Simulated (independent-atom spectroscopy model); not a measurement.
## X-ray reflectivity of La / MgO

Simulated: specular X-ray reflectivity by Parratt recursion with Névot-Croce roughness and Henke factors; no beam divergence or background; θ is the grazing angle of incidence, not 2θ. Photon energy 17479.3 eV; layers from the top.

```
layer  density (g/cm³)  thickness (nm)  roughness of its top (nm)
   La             5.42            45.8                       0.39
  MgO             3.58       substrate                       0.62
```

(θ (°), log₁₀ R): (0.060, -0.02), (0.070, -0.02), (0.080, -0.03), (0.090, -0.03), (0.100, -0.04), (0.110, -0.05), (0.120, -0.07), (0.130, -0.10), (0.140, -0.22), (0.150, -0.68), (0.160, -0.86), (0.170, -1.20), (0.180, -1.16), (0.190, -1.51), (0.200, -1.62), (0.210, -1.55), (0.220, -1.81), (0.230, -2.03), (0.240, -1.90), (0.250, -1.98), (0.260, -2.28), (0.270, -2.31), (0.280, -2.20), (0.290, -2.33), (0.300, -2.61), (0.310, -2.57), (0.320, -2.47), (0.330, -2.61), (0.340, -2.86), (0.350, -2.82), (0.360, -2.72), (0.370, -2.84), (0.380, -3.08), (0.390, -3.06), (0.400, -2.95), (0.410, -3.03), (0.420, -3.26), (0.430, -3.29), (0.440, -3.17), (0.450, -3.20), (0.460, -3.41), (0.470, -3.51), (0.480, -3.38), (0.490, -3.37), (0.500, -3.54), (0.510, -3.69), (0.520, -3.59), (0.530, -3.53), (0.540, -3.66), (0.550, -3.85), (0.560, -3.80), (0.570, -3.71), (0.580, -3.78), (0.590, -3.97), (0.600, -4.00), (0.610, -3.89), (0.620, -3.90), (0.630, -4.06), (0.640, -4.17), (0.650, -4.08)

The reflectivity stays below one half from 0.15° on. Away from its ends the grid shows 13 minima deeper than 0.02 in log₁₀ R, and log₁₀ R is -4.1 at 0.65°.
